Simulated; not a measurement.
Relaxed-ion elastic tensor of TaS2 (CdI2 type, space group No. 164) in GPa (Voigt order), the unnamed program at the LDA level (PAW); density 7.58 g/cm³, 17.89 Å³ per atom.

```json
[
 {"": "1", "1": "193", "2": "35.0", "3": "14.2", "4": "-8.1", "5": "0.0", "6": "0.0"},
 {"": "2", "1": "35.0", "2": "193", "3": "14.2", "4": "8.1", "5": "0.0", "6": "0.0"},
 {"": "3", "1": "14.2", "2": "14.2", "3": "60.0", "4": "0.0", "5": "0.0", "6": "0.0"},
 {"": "4", "1": "-8.1", "2": "8.1", "3": "0.0", "4": "23.1", "5": "0.0", "6": "0.0"},
 {"": "5", "1": "0.0", "2": "0.0", "3": "0.0", "4": "0.0", "5": "23.1", "6": "-8.1"},
 {"": "6", "1": "0.0", "2": "0.0", "3": "0.0", "4": "0.0", "5": "-8.1", "6": "79.0"}
]
```

**Question.** Is the crystal mechanically stable?

**Answer.** Yes: the smallest eigenvalue of C is 22.0 GPa.

**Question.** Work out the Voigt, Reuss and Hill averages.

**Answer.** K_V = 63.6, K_R = 45.6, K_H = 54.6; G_V = 50.5, G_R = 34.5, G_H = 42.5 GPa.

**Question.** Give Young's modulus, Poisson's ratio, Pugh's ratio and the universal anisotropy index.

**Answer.** E = 9KG/(3K + G) = 101 GPa; ν = 0.19; K/G = 1.28 (brittle by the Pugh limit of 1.75); A_U = 5G_V/G_R + K_V/K_R − 6 = 2.71.

**Question.** Estimate the sound speeds and the Debye temperature.

**Answer.** v_l = √((K + 4G/3)/ρ) = 3830 m/s, v_t = √(G/ρ) = 2370 m/s, mean 2610 m/s; Θ = (h/k)(3n/4πV)^(1/3) v_m = 297 K.

**Question.** How much does each axis shrink under pressure?

**Answer.** Linear compressibilities β_i = Σ_j S_ij (j = 1 to 3): x 3.4, y 3.4, z 15 per TPa.

Space group P-3m1 (CdI2 type). The LDA relaxation kept the symmetry of its start; of distortions, only those at the zone centre were tested. The run is not spin-polarised. The volume moved by -17 % from the start of the relaxation. A crystal of weakly bound layers computed without a dispersion correction: the cell and the soft elastic constants depend strongly on that. As this level gives no gap, shear constants depend on the k-mesh and smearing (Fermi–Dirac, 0.1 eV here). Spin–orbit coupling is left out wherever it is not named.

Potentials: the later of the program's two PAW sets.
